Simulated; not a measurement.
The relaxed structure here is a generated cell of Be: the first start was made by placing the elements on the sites of a structure type, and the end was not matched to a known phase here, so it may be hypothetical. Known forms of Be include space group No. 194.

One stationary structure of Be. Space group Fm-3m (No. 225), fcc (Cu type). Level of theory: PBEsol (plane waves to 420 eV, PAW, scalar-relativistic).

```cif
data_Be
_chemical_formula_sum 'Be1'
_space_group_name_H-M_alt 'P 1'
_space_group_IT_number 1
_cell_length_a 2.22567
_cell_length_b 2.22567
_cell_length_c 2.22567
_cell_angle_alpha 60.000
_cell_angle_beta 60.000
_cell_angle_gamma 60.000
loop_
_space_group_symop_operation_xyz
  'x, y, z'
loop_
_atom_site_label
_atom_site_type_symbol
_atom_site_fract_x
_atom_site_fract_y
_atom_site_fract_z
_atom_site_occupancy
Be1 Be 0.50000 0.50000 0.50000 1
```

For Be, the volume per atom is 7.80 Å³ and the density comes out as 1.92 g/cm³. The band gap is no gap (metallic), the density of states at the Fermi level comes out as about 0.13 states/eV/atom (0.05 eV Fermi–Dirac broadening, 25×25×25 k-mesh) and the shortest distances comes out as Be–Be 2.23 Å. The k-mesh is 25×25×25.

No spin polarisation in the result.

The run could not lose the symmetry of its start; a randomly shaken copy of 2 atoms returns to this structure.
